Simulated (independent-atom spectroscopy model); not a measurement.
Angle-resolved photoemission from 0.32 nm Nb on MgO

Model calculation of the angle-resolved photoelectron peak ratio of a uniform film on a substrate, with effective attenuation lengths from TPP-2M inelastic mean free paths (nominal band gaps) corrected for elastic scattering by the single-scattering albedo, Dirac-Hartree-Slater cross sections, magic-angle geometry in the dipole approximation. Angles are from the surface normal. Film Nb (7.71 g/cm³) on MgO (3.58 g/cm³), photon energy 1486.7 eV, peaks Nb 3p3/2 (film) and Mg 1s (substrate).

Attenuation lengths: 1.66 nm for the film peak in the film, 0.461 nm for the substrate peak in the film and 0.545 nm in the substrate.

The ratio is R = R∞·[1 − exp(−d/(L_f cos θ))]/exp(−d/(L_s cos θ)), with L_f and L_s the first two lengths and R∞ = 1.388 the ratio of the bulk signals, which holds the third.

```tsv
emission angle (°)	film/substrate ratio
0	0.486
10	0.498
20	0.537
30	0.616
40	0.762
45	0.881
50	1.06
55	1.32
```
